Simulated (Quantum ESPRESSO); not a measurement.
```xyz
10
Lattice="0.0000 5.8251 5.8251 5.8251 0.0000 5.8251 5.8251 5.8251 0.0000" Properties=species:S:1:pos:R:3 pbc="T T T"
Cs     8.7376     8.7376     8.7376
Cs     2.9125     2.9125     2.9125
Na     5.8251     5.8251     5.8251
Bi     0.0000     0.0000     0.0000
Br     2.8725     5.8251     5.8251
Br     8.7777     5.8251     5.8251
Br     5.8251     2.8725     5.8251
Br     5.8251     8.7777     5.8251
Br     5.8251     5.8251     2.8725
Br     5.8251     5.8251     8.7777
```
The cell comes from the Materials Project (a computed structure). It is Cs2NaBiBr6 in Fm-3m; whether this form has been observed was not checked. Stability against distortions was not tested.

A lattice sum over point charges, one formal value an element (Cs +1, Na +1, Bi +3, Br -1), with no Sternheimer factor, costs far less than a self-consistent run. Taken along the main axis of each site's self-consistent tensor, it gives:

```
site                          V along that axis, point charges (a.u.)
----------------------------  ---------------------------------------
Br (atoms 5, 6, 7, 8, 9, 10)                                    0.033
```

### Question
How do the values of the PAW reconstruction of the field gradient on a scalar-relativistic PBE ground state (a modified build of Quantum ESPRESSO, JTH datasets) compare?

### Answer
```
site  Vzz, PAW (a.u.)  PAW over point charges
----  ---------------  ----------------------
Br              2.319                      70
```
  Cores are frozen. Against all-electron runs on small test molecules, this scheme's |Vzz| missed by −5 % on Br.
